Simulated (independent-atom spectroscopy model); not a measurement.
**Angle-resolved photoemission from 29 nm Fe on Al₂O₃**

Simulated: angle-resolved photoelectron peak ratio of a uniform film on a substrate, with effective attenuation lengths from TPP-2M inelastic mean free paths (nominal band gaps) corrected for elastic scattering by the single-scattering albedo, Dirac-Hartree-Slater cross sections, magic-angle geometry in the dipole approximation. Angles are from the surface normal. Film Fe (7.15 g/cm³) on Al₂O₃ (3.95 g/cm³), photon energy 9251.7 eV, peaks Fe 1s (film) and Al 1s (substrate).

Attenuation lengths: 2.64 nm for the film peak in the film, 8.22 nm for the substrate peak in the film and 12.7 nm in the substrate.

The ratio is R = R∞·[1 − exp(−d/(L_f cos θ))]/exp(−d/(L_s cos θ)), with L_f and L_s the first two lengths and R∞ = 4.371 the ratio of the bulk signals, which holds the third.

```
emission angle (°)  film/substrate ratio
                 0                   149
                10                   157
                20                   187
                30                   257
```
